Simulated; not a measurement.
CdIn2S4:
```
CdIn2S4
1.0
    0.00000     5.42470     5.42470
    5.42470     0.00000     5.42470
    5.42470     5.42470     0.00000
Cd In S
2 4 8
Direct
  0.50000   0.50000   0.50000
  0.75000   0.75000   0.75000
  0.12500   0.12500   0.12500
  0.62500   0.12500   0.12500
  0.12500   0.12500   0.62500
  0.12500   0.62500   0.12500
  0.88427   0.88427   0.88427
  0.90282   0.36573   0.36573
  0.88427   0.88427   0.34718
  0.36573   0.90282   0.36573
  0.34718   0.88427   0.88427
  0.36573   0.36573   0.36573
  0.88427   0.34718   0.88427
  0.36573   0.36573   0.90282
```

Plane-wave PAW PBEsol gives a gap of 1.18 eV without spin–orbit coupling, maximum on the K–Γ line, 22 % of the way from K, minimum at Γ.

Question: What happens when spin–orbit coupling is switched on?

Answer: The gap is nearly the same, to 1.18 eV; maximum on the K–Γ line, 22 % of the way from K, minimum at Γ.

Question: Give the electron effective mass with spin–orbit coupling.

Answer: 0.11 mₑ (isotropic).

Question: Give the hole effective mass with spin–orbit coupling.

Answer: 0.40, 2.4, 2.9 mₑ (principal values).

Space group Fd-3m (spinel). Symmetry was held in the PBEsol relaxation.

Potentials: the later of the program's two PAW sets.
